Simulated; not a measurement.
InGaP2 (R3m), relaxed with r²SCAN (plane waves, PAW): a = 4.014 Å, b = 4.014 Å, c = 19.762 Å, α = 90.00°, β = 90.00°, γ = 120.00°.

- gap (eV): 1.09
- B₀ by P(V) fit (GPa): 75.1

The same phase is relaxed and computed with HSE06 in the same code. What are the cell and these values now?

a = b = 4.018 Å, c = 19.755 Å, α = β = 90.00°, γ = 120.00°.

* **gap (eV)**: 1.48
* **B₀ by P(V) fit (GPa)**: 76.1

Standing as an ambient phase not checked: InGaP2, R3m (In on 3a, Ga on 3a, P on 3a, P on 3a). Perhaps ordered models of mixed-site phases: InGaP2, R3m (In on 3a, Ga on 3a, P on 3a, P on 3a). All cells were relaxed under the symmetry of their starts (and spin orders); stability against distortions was not tested throughout. Scalar-relativistic: spin–orbit coupling is off unless named, which matters more the heavier the elements.

Potentials: the later of the program's two PAW sets.

The program is a plane-wave DFT code.
